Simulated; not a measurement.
Relaxed MgSe (rock salt):

```
MgSe
1.0
    0.00000     5.50839     5.50839
    2.75420     0.00000     2.75420
    2.75420     2.75420     0.00000
Se Mg
2 2
Direct
  0.00000   0.00000   0.00000
  0.50000   0.00000   0.00000
  0.25000   0.50000   0.50000
  0.75000   0.50000   0.50000
```

A phonon eigenvector at L = (0.5, 0.0, 0.0) is frozen into this cell: atom i moves by Q times the vector below, so Q is the largest atomic displacement, in Å. The cell is held. It is one choice among 2 degenerate patterns. (q is in reciprocal vectors of the primitive cell; the cell shown is doubled to hold the pattern.)

```json
[
 {"atom": "Se1", "x": "-0.285", "y": "0.520", "z": "-0.805"},
 {"atom": "Se2", "x": "0.285", "y": "-0.520", "z": "0.805"}
]
```

Atoms not listed stay in place.

Level of theory: PBE (plane waves to 420 eV, PAW, scalar-relativistic). k mesh 5×10×10 (Γ-centred), Fermi-Dirac smearing 0.05 eV. E stands for the smeared free energy. MgSe was relaxed with its symmetry unable to fall. The zero of ΔE is the undisplaced structure.

| Q (Å) | ΔE (meV/cell) |
|---|---|
| -0.2800 | 221.7 |
| -0.2333 | 149.8 |
| -0.1867 | 93.5 |
| -0.1400 | 51.4 |
| -0.0933 | withheld |
| -0.0467 | 5.6 |
| 0.0000 | 0.0 |
| 0.0467 | 5.6 |
| 0.0933 | withheld |
| 0.1400 | 51.4 |
| 0.1867 | 93.5 |
| 0.2333 | 149.8 |
| 0.2800 | 221.7 |

Question: Fit an even polynomial form (powers 2, 4) to the given rows and predict ΔE at Q = 0.0933.

Answer: Least squares on the 11 given rows: ΔE = (2566)·Q² + (3346)·Q⁴, in meV/cell with Q in Å; root-mean-square residual 0.12 meV/cell. At 0.0933 the fit gives 22.6 meV/cell; the calculation gives 22.5 meV/cell, so the interpolation is off by 0.1 (+0.4 %). The quadratic term alone would give 22.3 meV/cell.

(A displaced cell: forces are minus the slopes of the energy, force constants its curvatures, and phonons follow from these.)
